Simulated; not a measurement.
Given:

CsCl:
```
CsCl
1.0
    3.96936     0.00000     0.00000
    0.00000     3.96936     0.00000
    0.00000     0.00000     3.96936
Cs Cl
1 1
Cartesian
  0.00000   0.00000   0.00000
  1.98468   1.98468   1.98468
```

This is the LDA-relaxed structure.

Question: All from LDA in a plane-wave PAW code, unless another level is named. Estimate the band gap.

Answer: 4.99 eV (direct).

Question: Predict the electron effective mass, band 1 of 2 at the edge.

Answer: 1.3 along [100], 0.73 along [110], 0.52 along [111] (mₑ).

Question: And the hole effective mass, band 1 of 3 at the edge?

Answer: 2.7 along [100], 2.7 along [110], 2.7 along [111] (mₑ).

Question: Next, the valence-band maximum?

Answer: at Γ.

Space group Pm-3m (CsCl type). The LDA relaxation kept the symmetry of its start. Scalar-relativistic: spin–orbit coupling is off unless named, which matters more the heavier the elements.

Potentials: the earlier of the program's two PAW sets. The files were generated under PBE; for other functionals the program regenerates the frozen cores, and for LDA and PBEsol the local potential too.
